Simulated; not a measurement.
# A decomposition energy, worked out: HfBiO

Computed with DFT PBE, scalar-relativistic, plane waves, PAW. Settings: cutoff 420 eV, Γ-centred meshes spaced at most about 0.3 Å⁻¹, and about 0.25 Å⁻¹ or finer for metals (2π included), Gaussian smearing. No spin polarisation.

Energies over the elements count from the elements' standard structures at the same level (O₂ as a molecule), with no fitted energy shifts.

All energies are static (0 K, no zero-point motion). Spin–orbit coupling, which can matter for Bi and Hf, is left out. In HfBiO P4/mmm an odd number of electrons in the primitive cell allows no gap without spin; a larger cell or a magnetic state could open one. A magnetic state wasn't ruled out in cells without spin, among them HfBiO P4/mmm.

A trial structure of HfBiO (reached from: DyCoC type (P4/mmm); relaxed: space group P4/mmm (No. 123), a = 3.128 Å, c = 6.097 Å) has a formation energy of -1.473 eV/atom. At its composition the lowest mixture among the elements and 12 reference phases computed alike (others may be missing) consists of these:

```json
{"phase": "HfBi2 (Pnnm)", "source": "Materials Project", "ΔE_f (eV/atom)": "-0.127"}
{"phase": "HfO2 (P2_1/c)", "source": "COD", "ΔE_f (eV/atom)": "-3.461"}
```

Task: Write the balanced decomposition and find its energy per atom, per formula unit and per mole of formula units.

Result: Balancing Hf, Bi and O gives 2 HfBiO → HfBi2 + HfO2. The left side holds 6 atoms, and the products take 3/6 (HfBi2) and 3/6 (HfO2) of them. The mixture therefore lies at 3/6 × (-0.127) + 3/6 × (-3.461) = -1.794 eV/atom. The reaction energy is -1.794 − (-1.473) = -0.321 eV/atom. Times 3 atoms that is -0.963 eV per HfBiO, and times 96.485 it is -93 kJ per mole of HfBiO. Decomposition is downhill, so the trial structure is unstable against this mixture.
